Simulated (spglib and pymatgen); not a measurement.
Film: TaSi2, P6₂22 (No. 180), a = b = 4.7686 Å, c = 6.5214 Å, α = β = 90.00°, γ = 120.00°.

Substrate: CaF2, Fm-3m (No. 225), a = b = c = 5.5160 Å, α = β = γ = 90.00°; face (111).

Problem. How well do low-index faces of TaSi2 match CaF2 (111)? Give a small common cell within about 3 % in length and 1 % in angle.

Solution. Several could match; the one computed here: lattice matching after Zur and McGill, cells up to 250 Å², about 3 % in length and 1 % in angle, strain as put on the film; geometry alone, chemistry at the interface ignored.

```csv
film face,film meshes,substrate meshes,area (Å²),side 1 (Å),side 2 (Å),angle (°),strain 1 (%),strain 2 (%)
(001),9,13,171.3,14.06,14.06,60.0,-1.7,-1.7
(100),none,–,–,–,–,–,–,–
(110),none,–,–,–,–,–,–,–
(101),none,–,–,–,–,–,–,–
```

CaF2: Coordinates from mp-2741 of the Materials Project (computed, not measured).

The structure is the DFT-relaxed one (GGA, GGA+U or r2SCAN) of Materials Project entry mp-517. By spglib and pymatgen, symprec 0.01 Å.
